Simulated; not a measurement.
Crystals of one structure type (zinc blende) and one family of elements, relaxed and computed with plane-wave PAW PBEsol.

| crystal | V (Å³/atom) | B₀ by P(V) fit (GPa) |
|---|---|---|
| BN | 5.86 | 385 |
| AlN | 10.48 | 200 |
| GaN | 11.38 | ? |
| BP | 11.54 | 169 |
| GaAs | 22.66 | 69.0 |
| InP | 25.40 | 66.7 |

**Question.** Fit a straight line to ln B₀ against ln V and predict the withheld value.

**Answer.** Least squares on the 5 shown rows: ln B₀ = -1.24 × ln V + (8.167), with a scatter of 4 %. For GaN this gives 173. The run itself gave 188, outside the scatter: the line misses something about this case.

All cells were relaxed under the symmetry of their starts (and spin orders); stability against distortions was not tested throughout. Spin–orbit coupling is left out wherever it is not named.

Potentials: the earlier of the program's two PAW sets. The files were generated under PBE; for other functionals the program regenerates the frozen cores, and for LDA and PBEsol the local potential too.
